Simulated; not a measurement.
BeSe:
```yaml
crystal:
  lattice:
    - [3.61512, 0.00000, 0.00000]
    - [-1.80756, 3.13079, 0.00000]
    - [0.00000, 0.00000, 5.96395]
  atoms:
    - { symbol: Be, position: [0.33333, 0.66667, 0.99936] }
    - { symbol: Se, position: [0.66667, 0.33333, 0.12564] }
    - { symbol: Be, position: [0.66667, 0.33333, 0.49936] }
    - { symbol: Se, position: [0.33333, 0.66667, 0.62564] }
```

PBEsol in a plane-wave PAW code gives a gap of 3.09 eV without spin–orbit coupling, maximum at Γ, minimum at K.

Question: What happens when spin–orbit coupling is switched on?

Answer: The gap decreases by 0.15 eV, to 2.94 eV; maximum at Γ, minimum at K.

Question: Give the electron effective mass with spin–orbit coupling.

Answer: 0.28, 0.48, 0.48 mₑ (principal values).

Question: Give the hole effective mass with spin–orbit coupling.

Answer: 0.31, 0.31, 1.1 mₑ (principal values).

Space group P6_3mc (wurtzite). The start of the workflow was typed in or built on a structure type; neither database checked (COD, Materials Project) lists it. COD files the formula under space group No. 216, so this cell is another polymorph or a model. Its standing as an ambient phase is unchecked. The PBEsol relaxation kept the symmetry of its start; of distortions, only those at the zone centre were tested.

Potentials: the earlier of the program's two PAW sets. The files were generated under PBE; for other functionals the program regenerates the frozen cores, and for LDA and PBEsol the local potential too.
